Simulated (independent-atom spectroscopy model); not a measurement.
Calculated: specular X-ray reflectivity by Parratt recursion with Névot-Croce roughness and Henke factors; no beam divergence or background; θ is the grazing angle of incidence, not 2θ. Photon energy 6930.3 eV (λ = 1.7890 Å).

Problem. A film of ZnSe lies on SiO₂ (density 2.2 g/cm³, roughness 0.72 nm). What thickness, density and surface roughness give this curve?

(θ (°), log₁₀ R): (0.100, -0.01), (0.150, -0.02), (0.200, -0.02), (0.250, -0.05), (0.300, -0.19), (0.350, -0.35), (0.400, -0.58), (0.450, -0.88), (0.500, -1.26), (0.550, -1.76), (0.600, -2.35), (0.650, -2.59), (0.700, -2.41), (0.750, -2.29), (0.800, -2.27), (0.850, -2.35), (0.900, -2.49), (0.950, -2.71), (1.000, -2.99), (1.050, -3.30), (1.100, -3.50), (1.150, -3.45), (1.200, -3.34), (1.250, -3.27), (1.300, -3.26), (1.350, -3.32), (1.400, -3.43), (1.450, -3.58), (1.500, -3.77), (1.550, -3.95), (1.600, -4.05), (1.650, -4.05), (1.700, -4.00), (1.750, -3.97), (1.800, -3.97), (1.850, -4.01), (1.900, -4.08), (1.950, -4.18), (2.000, -4.30), (2.050, -4.41)

Solution. The curve was made with thickness 9.88 nm, density 5.22 g/cm³ and roughness 0.2 nm. In a fit the fringe spacing fixes the thickness, the fringe contrast, and the critical angle where the film's is the higher one, the density, and the decay at high angle the roughness. Three successive clear minima on this grid, from 0.65° to 1.6°, give λ/(2Δsin θ) ≈ 11 nm without a refraction correction.
